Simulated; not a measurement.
Crystals of one structure type (rock salt) and one family of elements, relaxed and computed with plane-wave PAW PBEsol.

```tsv
crystal	V (Å³/atom)	B₀ by P(V) fit (GPa)
LiF	8.05	72.1
KF	18.68	33.2
LiI	25.70	?
NaBr	26.02	21.5
KCl	30.42	18.4
CsCl	41.03	14.7
KI	43.00	12.2
```

Problem. Fit a straight line to ln B₀ against ln V and predict the withheld value.

Solution. Least squares on the 6 shown rows: ln B₀ = -1.03 × ln V + (6.448), with a scatter of 5 %. For LiI this gives 22.3. The run itself gave 22.6, within the scatter.

Not the usual ambient phase: CsCl, rock salt. All cells were relaxed under the symmetry of their starts (and spin orders); stability against distortions was not tested throughout. Scalar-relativistic: spin–orbit coupling is off unless named, which matters more the heavier the elements.

Potentials: the later of the program's two PAW sets.
